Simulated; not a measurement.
MoS2:
```xyz
3
Lattice="0.0000 2.8984 2.8984 2.8984 0.0000 2.8984 2.8984 2.8984 0.0000" Properties=species:S:1:pos:R:3 pbc="T T T"
Mo     0.0000     0.0000     0.0000
S      1.4492     1.4492     1.4492
S      4.3476     4.3476     4.3476
```

Relaxed with PBEsol. Special points in fractions of this cell's reciprocal vectors: Γ (0.000, 0.000, 0.000); X (0.500, 0.000, 0.500); U (0.625, 0.250, 0.625); K (0.375, 0.375, 0.750); L (0.500, 0.500, 0.500); W (0.500, 0.250, 0.750).

Question: List the band energies nearest the Fermi level at these points for PBEsol with spin–orbit coupling (plane waves, PAW).

Answer: In eV from the Fermi level; about four levels below and three above (degenerate sets whole), none deeper than 8.9 eV; points with the same levels are listed once.

```csv
k,below,above
Γ,-0.50 -0.50 -0.50 -0.50,4.38 4.38 4.38 4.38
X,-2.60 -2.60 -0.82 -0.82,0.05 0.05 0.98 0.98
U,-2.41 -2.41 -0.23 -0.23,0.18 0.18 0.21 0.21
L,-0.61 -0.61 -0.53 -0.53,1.71 1.71 4.07 4.07
W,-2.57 -2.57 -0.16 -0.16,0.42 0.42 0.60 0.60
```

Space group Fm-3m (fluorite). A made-up cell: these elements were put on the sites of a structure type; neither database checked (COD, Materials Project) lists it. It is not the phase usual at ambient conditions (space group No. 160, 194). The PBEsol relaxation kept the symmetry of its start; of distortions, only those at the zone centre were tested. No spin polarisation was allowed.

Potentials: the earlier of the program's two PAW sets. The files were generated under PBE; for other functionals the program regenerates the frozen cores, and for LDA and PBEsol the local potential too.
